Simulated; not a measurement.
## YF5 and its competing phases

Computed with DFT PBE, scalar-relativistic, plane waves, PAW. All cells share a 420 eV cutoff and Γ-centred k meshes spaced at most about 0.3 Å⁻¹ (about 0.25 or finer for metals, 2π included). Spin is collinear in cells that carry moments; the others ran without spin or lost their moments.

Energies over the elements count from the elements' standard structures at the same level (F₂ as a molecule), with no fitted energy shifts.

All energies are static (0 K, no zero-point motion). Weakly bound directions are ill-defined at this level, which has no dispersion term (YF5 P6/mmm). Another magnetic order may lie lower.

The competitors are the elements and 1 reference phase of this chemical system (from databases or known types: YF3), relaxed at the same level; other known phases may be missing.

The candidate was reached from: LaZn5 type (P6/mmm).

```
Y F
1.0
     4.10016    0.00000    0.00000
    -2.05008    3.55084    0.00000
     0.00000    0.00000    5.01776
Y F
1 5
Direct
  0.00000 0.00000 0.00000
  0.33333 0.66667 0.00000
  0.66667 0.33333 0.00000
  0.50000 0.00000 0.50000
  0.50000 0.50000 0.50000
  0.00000 0.50000 0.50000
```

Question: Is it stable, and against what?

Answer: Not stable. Its formation energy is -2.154 eV/atom. The lowest competing mixture at this composition is this:

```json
{"phase": "F₂ gas", "space group": "-", "source": "element", "share of atoms": "0.3333", "ΔE_f (eV/atom)": "0.000"}
{"phase": "YF3", "space group": "Pnma (No. 62)", "source": "COD", "share of atoms": "0.6667", "ΔE_f (eV/atom)": "-4.114"}
```

The mixture lies at -2.743 eV/atom, and the candidate lies 0.59 eV/atom above it. The candidate matches no cell in the subsets of the Crystallography Open Database and the Materials Project at hand. Such a cell could exist only far from equilibrium. It carries parallel moments up to 0.3 μB.
